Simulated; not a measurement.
NbC:
Space group Fm-3m (No. 225); a = b = c = 4.4817 Å, α = β = γ = 90.00°

| atom | site | symmetry | x | y | z |
|---|---|---|---|---|---|
| Nb | 4a | m-3m | 0.0000 | 0.0000 | 0.0000 |
| C | 4b | m-3m | 0.5000 | 0.5000 | 0.5000 |
(The calculation used a cell of 2 atoms; values per cell refer to that cell.)

Relaxed with r²SCAN.

Question: Decompose the optical modes at the zone centre into irreducible representations, and say which are infrared and Raman allowed.

Answer: Point group m-3m: Γ_opt = T1u. Infrared: T1u. Raman: none.

Question: Assign frequencies (DFPT, DFT-r²SCAN with PAW potentials).

Answer: T1u 512 cm⁻¹.

The cell was relaxed with r²SCAN under the symmetry of its start; of distortions, only those at the zone centre were tested. The run is not spin-polarised. As this level gives no gap, phonon frequencies hold no LO–TO term and depend on the k-mesh and smearing (Fermi–Dirac, 0.1 eV here).

Potentials: the later of the program's two PAW sets.
